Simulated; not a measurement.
A starting guess for AlNi:

```xyz
4
Lattice="0.0000 2.8870 2.8870 2.8870 0.0000 2.8870 2.8870 2.8870 0.0000" Properties=species:S:1:pos:R:3 pbc="T T T"
Ni     0.0000     0.0000     0.0000
Ni     1.4435     1.4435     1.4435
Al     2.8870     2.8870     2.8870
Al     4.3305     4.3305     4.3305
```
Starting moments (μB, in the order of the atoms Ni Ni Al Al): 2.0 2.0 0.0 0.0.

Task: What pressure does PBE (plane waves, PAW) find here?

Result: 5.9 GPa.

Task: Cell and atoms are relaxed under the start's symmetry. What changes?

Result: The volume grows by 3.8 % and the energy changes by -8 meV/atom; space group Fd-3m. Structure at the end of this first relaxation, on a coarse k-mesh:
```xyz
4
Lattice="0.0000 2.9232 2.9232 2.9232 0.0000 2.9232 2.9232 2.9232 0.0000" Properties=species:S:1:pos:R:3 pbc="T T T"
Ni     0.0000     0.0000     0.0000
Ni     1.4616     1.4616     1.4616
Al     2.9232     2.9232     2.9232
Al     4.3848     4.3848     4.3848
```

The start of the workflow was typed in or built on a structure type; neither database checked (COD, Materials Project) lists it. It is not the phase usual at ambient conditions (space group No. 221). The PBE relaxation kept the symmetry of its start; whether a distortion lowers the energy is not shown. The workflow began spin-polarised and lost its moments.

Potentials: the earlier of the program's two PAW sets.
